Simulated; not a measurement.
Here is the system:

BP:
Space group F-43m (No. 216); a = b = c = 4.5366 Å, α = β = γ = 90.00°

```json
[
 {"atom": "P", "site": "4c", "symmetry": "-43m", "x": "0.2500", "y": "0.2500", "z": "0.2500"},
 {"atom": "B", "site": "4a", "symmetry": "-43m", "x": "0.0000", "y": "0.0000", "z": "0.0000"}
]
```
(The calculation used a cell of 2 atoms; values per cell refer to that cell.)

This is the r²SCAN-relaxed structure.

Q: All from r²SCAN (plane waves, PAW), unless another level is named. Predict the Born charges (a third of the trace).

A: P +0.46, B -0.46 e.

Q: Predict the magnitude of the largest static χ(2) component.

A: 21 pm/V.

Q: What about the static dielectric constant ε0 (ions relaxed, cell fixed)?

A: 8.83.

Symmetry was held in the r²SCAN relaxation; phonons on a q-mesh show no instability.

Potentials: the later of the program's two PAW sets.
